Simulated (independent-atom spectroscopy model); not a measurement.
X-ray fluorescence of SrLaB₁₂

Material: SrLaB₁₂, density 4.085 g/cm³ (from a DFT-relaxed cell). Calculated with the Sherman equation for a thick sample under monochromatic light: primary fluorescence only, ideal detector. Only a fixed set of main lines is modelled (Kα, Kβ; from Sc Lℓ, Lη, Lα, Lβ1-4,6,15, Lγ1-3; from Gd Mα and Mβ, which are rough), and Siegbahn partners within 80 eV are merged at their weighted mean. Lines under 1 keV or 0.3 % are left out.

Conditions: 59.54 keV photons, incidence 45°, take-off 45° from the surface.

| energy (keV) | assignment | relative intensity | depth (μm) |
| --- | --- | --- | --- |
| 4.649 | La Lα1,2 | 0.55 | 6.9 |
| 5.042 | La Lβ1 | 0.36 | 8.5 |
| 14.142 | Sr Kα1,2 | 7.9 | 42 |
| 15.832 | Sr Kβ1,3 | 1.6 | 55 |
| 33.034 | La Kα2 | 53.3 | 150 |
| 33.442 | La Kα1 | 100.0 | 150 |
| 37.720 | La Kβ3 | 12.2 | 180 |
| 37.801 | La Kβ1 | 23.6 | 180 |
| 38.728 | La Kβ2 | 8.0 | 190 |

The depth is the 1/e sampling depth of each line in this geometry.

No peak is listed for B: its lines are not excited, lie outside the range or fall under the cut.
